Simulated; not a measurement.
Ge₃H:
```
Ge3H
1.0
    4.06820     0.00000     0.00000
   -2.03410     3.52317     0.00000
    0.00000     0.00000    47.00000
Ge H
6 2
Direct
  0.00000   0.00000   0.42166
  0.33333   0.66667   0.43843
  0.33333   0.66667   0.49117
  0.66667   0.33333   0.50883
  0.66667   0.33333   0.56157
  0.00000   0.00000   0.57834
  0.00000   0.00000   0.38849
  0.00000   0.00000   0.61151
```
Free-standing layer in the xy plane with vacuum along z and no interaction between images.

Relaxed with PBE.

Q: Tabulate the total density of states from PBE in a plane-wave PAW code.

A: States/eV per cell of 8 atoms, means over 0.25 eV bins, energy of the bin centre from the valence-band maximum.

| E (eV) | total |
|---|---|
| -7.85 | 0.88 |
| -7.60 | 1.60 |
| -7.35 | 3.23 |
| -7.10 | 3.43 |
| -6.85 | 2.38 |
| -6.60 | 1.41 |
| -6.35 | 1.32 |
| -6.10 | 1.37 |
| -5.85 | 1.64 |
| -5.60 | 0.45 |
| -5.35 | 0.42 |
| -5.10 | 0.39 |
| -4.85 | 0.37 |
| -4.60 | 0.37 |
| -4.35 | 0.38 |
| -4.10 | 2.78 |
| -3.85 | 7.82 |
| -3.60 | 3.26 |
| -3.35 | 2.41 |
| -3.10 | 2.50 |
| -2.85 | 5.39 |
| -2.60 | 5.22 |
| -2.35 | 4.82 |
| -2.10 | 3.65 |
| -1.85 | 4.92 |
| -1.60 | 4.25 |
| -1.35 | 4.04 |
| -1.10 | 2.91 |
| -0.85 | 1.42 |
| -0.60 | 0.89 |
| -0.35 | 0.43 |
| -0.10 | 0.30 |
| 0.15 | 0.00 |
| 0.40 | 0.01 |
| 0.65 | 0.07 |
| 0.90 | 0.17 |
| 1.15 | 0.93 |
| 1.40 | 2.40 |
| 1.65 | 3.38 |
| 1.90 | 4.77 |
| 2.15 | 4.96 |
| 2.40 | 5.51 |
| 2.65 | 2.60 |
| 2.90 | 5.25 |
| 3.15 | 1.74 |
| 3.40 | 1.48 |
| 3.65 | 6.59 |
| 3.90 | 6.09 |
| 4.15 | 6.27 |
| 4.40 | 6.66 |

Space group P-3m1 (diamond (111) sheet of 3 bilayers). The layer was typed in or built on a layer type; whether it exists free-standing was not checked. The PBE relaxation kept the symmetry of its start; its stability against distortions is not shown here. Scalar-relativistic: spin–orbit coupling is off unless named, which matters more the heavier the elements.

Potentials: the later of the program's two PAW sets.
